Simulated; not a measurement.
Li2Se (anti-fluorite, Fm-3m), the unnamed program at the r²SCAN level (PAW): ε∞ = 4.00, cell volume 53.61 Å³. Infrared-active transverse modes:

```csv
ω_TO (cm⁻¹),oscillator strength S_xx (e²/amu)
282.5,0.3108
```

Task: Compute the static dielectric constant.

Result: Each mode adds (4.921e7/V) S/ω²: 3.57. So ε0 = 7.58.

Task: What LO frequency does the Lyddane–Sachs–Teller relation give?

Result: ω_LO = ω_TO √(ε0/ε∞) = 389 cm⁻¹.

The cell was relaxed with r²SCAN under the symmetry of its start; phonons on a q-mesh show no instability. Spin–orbit coupling is left out wherever it is not named.

Potentials: the later of the program's two PAW sets.
